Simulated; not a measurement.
Question: Name crystals whose computed values (plane-wave PAW PBEsol) fall in these windows: gap (eV) 0.37 to 0.48; HSE06 gap (eV) 1.2 to 1.7.

Answer: 

| crystal | gap (eV) | HSE06 gap (eV) |
|---|---|---|
| GaAs, wurtzite | 0.43 | 1.40 |
| ZnCu2GeS4, I-42m (Zn on 2a, Cu on 4d, Ge on 2b, S on 8i) | 0.40 | 1.60 |
| AgI, rock salt | 0.38 | 1.60 |
Others may fit too.

Not the usual ambient phase: GaAs, wurtzite; AgI, rock salt. Standing as an ambient phase not checked: ZnCu2GeS4, I-42m (Zn on 2a, Cu on 4d, Ge on 2b, S on 8i). All cells were relaxed under the symmetry of their starts (and spin orders); stability against distortions was not tested throughout. Rows with no word on spin ran without spin polarisation. Spin–orbit coupling is left out wherever it is not named.

Potentials: the later of the program's two PAW sets.
